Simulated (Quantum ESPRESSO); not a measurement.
Band energies of SiO$_{2}$

```
SiO2
1.0
    2.50270    -4.53170     0.00000
    2.50270     4.53170     0.00000
    0.00000     0.00000     8.18727
O Si
8 4
Cartesian
  1.91601   2.33419   7.79076
  3.08938  -2.33419   3.69713
  1.91601  -2.33419   0.39651
  3.08938   2.33419   4.49014
  2.50270  -1.54323   6.14045
  2.50269   1.54323   2.04682
  1.94810   0.00000   4.09363
  3.05729   0.00000   0.00000
  2.96504   1.51477   0.51285
  2.04035  -1.51477   4.60649
  2.96504  -1.51477   7.67442
  2.04035   1.51477   3.58078
```

PBEsol (Quantum ESPRESSO, PseudoDojo norm-conserving, 84 Ry, scalar-relativistic); path ΓXSRAZΓYX1A1TY,ZT; energies in eV from the valence-band maximum.

```
k (1/Å)  point  band 28  band 29  band 30  band 31  band 32  band 33  band 34  band 35
-------  -----  -------  -------  -------  -------  -------  -------  -------  -------
0.00         Γ    -0.99    -0.39    -0.14    -0.02    -0.01     5.60     7.89     8.46
0.20              -1.01    -0.45    -0.15    -0.13    -0.10     5.87     8.00     8.54
0.41              -1.05    -0.68    -0.43    -0.29    -0.17     6.58     8.37     8.72
0.82         X    -1.22    -1.10    -0.77    -0.73    -0.27     8.50     8.65     8.75
0.82         S    -1.10    -0.95    -0.74    -0.59    -0.07     7.92     8.00     8.89
1.20         R    -1.07    -0.80    -0.80    -0.35    -0.35     8.16     8.16     8.57
1.40              -1.18    -0.76    -0.76    -0.45    -0.45     8.32     8.32     8.69
1.60         A    -1.42    -0.72    -0.72    -0.57    -0.57     8.63     8.63     8.72
1.93              -0.93    -0.66    -0.66    -0.42    -0.42     7.56     7.56     8.95
2.09              -0.86    -0.60    -0.60    -0.24    -0.24     6.99     6.99     8.93
2.25              -0.85    -0.57    -0.57    -0.07    -0.07     6.59     6.59     8.94
2.42         Z    -0.85    -0.56    -0.56     0.00     0.00     6.45     6.45     8.95
2.61              -0.86    -0.53    -0.26    -0.01     0.00     5.84     7.26     8.82
2.80         Γ    -0.99    -0.39    -0.14    -0.02    -0.01     5.60     7.89     8.46
3.15              -1.36    -0.50    -0.39    -0.36    -0.25     6.33     8.52     8.73
3.32              -1.28    -0.69    -0.68    -0.55    -0.37     7.07     8.74     8.94
3.49         Y    -1.06    -0.87    -0.83    -0.72    -0.36     7.82     8.05     8.97
3.71              -1.11    -0.95    -0.91    -0.68    -0.34     8.10     8.19     9.00
3.93        X1    -1.22    -1.10    -0.77    -0.73    -0.27     8.50     8.65     8.75
4.31        A1    -1.42    -0.72    -0.72    -0.57    -0.57     8.63     8.63     8.72
4.46              -1.29    -0.73    -0.73    -0.60    -0.60     8.46     8.46     8.60
4.61              -1.16    -0.74    -0.74    -0.60    -0.60     8.26     8.26     8.47
4.75         T    -1.12    -0.74    -0.74    -0.60    -0.60     8.17     8.17     8.42
4.88              -1.06    -0.78    -0.78    -0.64    -0.50     7.99     8.16     8.59
5.01              -1.05    -0.84    -0.81    -0.69    -0.40     7.86     8.08     8.82
5.13         Y    -1.06    -0.87    -0.83    -0.72    -0.36     7.82     8.05     8.97
5.13         Z    -0.85    -0.56    -0.56     0.00     0.00     6.45     6.45     8.95
5.25              -0.85    -0.59    -0.59    -0.03    -0.03     6.52     6.52     8.99
5.48              -0.91    -0.75    -0.75    -0.28    -0.28     7.06     7.06     9.14
5.60              -0.99    -0.77    -0.77    -0.43    -0.43     7.45     7.45     8.98
5.83         T    -1.12    -0.74    -0.74    -0.60    -0.60     8.17     8.17     8.42
```

The PBEsol gap is 5.60 eV and nearly direct: the edges lie at Z and Γ, the smallest direct gap within 0.02 eV of it. Another valence extremum on the path lies within 0.02 eV, too close to call.

Geometry of the Materials Project entry, not relaxed at this level.

This is not the ordinary phase of the substance.

Letters of k points follow the standard setting of the lattice, whose axes may be ordered differently from the printed cell.
